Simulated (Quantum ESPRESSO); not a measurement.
## Electric field gradients in CsCdCl3 (changed cell)

```
CdCsCl3
1.0
    5.21176     0.00000     0.00000
    0.00000     5.21176     0.00000
    0.00000     0.00000     5.36969
Cs Cd Cl
1 1 3
Cartesian
  0.00000   0.00000   0.00000
  2.60588   2.60588   2.68484
  0.00000   2.60588   2.68484
  2.60588   0.00000   2.68484
  2.60588   2.60588   0.00000
```
The cell was made here from a computed Materials Project entry: strained by +2 % along the cube axis and by -1 % across it, atoms relaxed (PBE without dispersion, pw.x of a modified build of Quantum ESPRESSO, symmetry kept). The parent is CsCdCl3 in Pm-3m; whether this form has been observed was not checked. Stability against distortions was not tested.

Computed: field gradients by a PBE PAW density (pw.x of Quantum ESPRESSO, JTH datasets) with the all-electron reconstruction of Petrilli and co-workers, 25 Ha, k-mesh 4×4×4 through Γ.

```
site              site symmetry  Vzz (a.u.)   η_Q    ∣C_Q∣ (MHz)
----------------  -------------  ----------  ----  -------------
Cs (atom 1)               4/mmm       0.041  0.00  0.033 (¹³³Cs)
Cd (atom 2)               4/mmm       0.230  0.00              –
Cl1 (atoms 3, 4)            mmm       1.471  0.03    28.2 (³⁵Cl)
Cl2 (atom 5)              4/mmm       1.342  0.00    25.8 (³⁵Cl)
```

Quadrupole moments taken as inputs (sizes, barn, from the tables of PySCF and pymatgen): ¹³³Cs 0.00343, ³⁵Cl 0.0817.

Convention: |Vzz| is the largest principal value, η_Q = (Vxx − Vyy)/Vzz, |C_Q| = |eQVzz/h|. Cores are frozen. Against all-electron runs on small test molecules, this scheme's |Vzz| missed by −3 to −9 % on Cl. Cs, Cd had no test against all-electron runs. Spin–orbit coupling is left out, a limit on Cs.
